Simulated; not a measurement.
Given:

NbRu:
```cif
data_Nb3Ru3
_chemical_formula_sum 'Nb3 Ru3'
_space_group_name_H-M_alt 'P 1'
_space_group_IT_number 1
_cell_length_a 4.56250
_cell_length_b 3.03419
_cell_length_c 6.87095
_cell_angle_alpha 90.000
_cell_angle_beta 102.804
_cell_angle_gamma 90.000
loop_
_space_group_symop_operation_xyz
  'x, y, z'
loop_
_atom_site_label
_atom_site_type_symbol
_atom_site_fract_x
_atom_site_fract_y
_atom_site_fract_z
_atom_site_occupancy
Nb1 Nb 0.69124 0.00000 0.32330 1
Nb2 Nb 0.30876 0.00000 0.67670 1
Nb3 Nb 0.00000 0.00000 0.00000 1
Ru1 Ru 0.50000 0.50000 0.00000 1
Ru2 Ru 0.20643 0.50000 0.34789 1
Ru3 Ru 0.79357 0.50000 0.65211 1
```

This is the PBEsol-relaxed structure.

All from the unnamed program at the PBEsol level (PAW), unless another level is named. Predict the formation energy from the elements (no fitted shifts).

-19 kJ/mol-atom.

Next, the density of states at the Fermi level?

1.00 states/eV per atom (mean over ±0.08 eV).

Space group P2/m. The start of the workflow was typed in or built on a structure type; neither database checked (COD, Materials Project) lists it. COD files the formula under space group No. 123, 221, so this cell is another polymorph or a model. Its standing as an ambient phase is unchecked. The PBEsol relaxation kept the symmetry of its start; its stability against distortions is not shown here. No spin polarisation was allowed. The references are the lowest solids computed at this level, not always the standard phases. Spin–orbit coupling is left out wherever it is not named.

Potentials: the earlier of the program's two PAW sets. The files were generated under PBE; for other functionals the program regenerates the frozen cores, and for LDA and PBEsol the local potential too.
